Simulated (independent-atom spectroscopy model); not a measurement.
Model calculation of the specular X-ray reflectivity by Parratt recursion with Névot-Croce roughness and Henke factors; no beam divergence or background; θ is the grazing angle of incidence, not 2θ. Photon energy 8047.8 eV (λ = 1.5406 Å).

Q: A film of Bi₂Se₃ lies on Si (density 2.33 g/cm³, roughness 0.92 nm). What thickness, density and surface roughness give this curve?

(θ (°), log₁₀ R): (0.100, -0.02), (0.150, -0.04), (0.200, -0.06), (0.250, -0.12), (0.300, -0.25), (0.350, -0.54), (0.400, -1.18), (0.450, -2.03), (0.500, -1.83), (0.550, -1.77), (0.600, -1.98), (0.650, -2.42), (0.700, -2.96), (0.750, -2.89), (0.800, -2.72), (0.850, -2.75), (0.900, -2.97), (0.950, -3.35), (1.000, -3.67), (1.050, -3.59), (1.100, -3.48), (1.150, -3.52), (1.200, -3.70), (1.250, -3.98), (1.300, -4.21), (1.350, -4.20), (1.400, -4.15), (1.450, -4.19), (1.500, -4.33), (1.550, -4.54), (1.600, -4.71), (1.650, -4.76), (1.700, -4.77), (1.750, -4.81), (1.800, -4.93), (1.850, -5.08), (1.900, -5.22), (1.950, -5.30), (2.000, -5.35), (2.050, -5.41), (2.100, -5.51), (2.150, -5.63), (2.200, -5.75), (2.250, -5.85), (2.300, -5.92), (2.350, -6.00), (2.400, -6.09), (2.450, -6.20), (2.500, -6.31), (2.550, -6.41), (2.600, -6.50), (2.650, -6.59), (2.700, -6.68), (2.750, -6.79), (2.800, -6.89), (2.850, -7.00), (2.900, -7.10), (2.950, -7.19), (3.000, -7.30), (3.050, -7.40)

A: The curve was made with thickness 14 nm, density 6.14 g/cm³ and roughness 0.53 nm. In a fit the fringe spacing fixes the thickness, the fringe contrast, and the critical angle where the film's is the higher one, the density, and the decay at high angle the roughness. Three successive clear minima on this grid, from 0.7° to 1.3°, give λ/(2Δsin θ) ≈ 15 nm without a refraction correction.
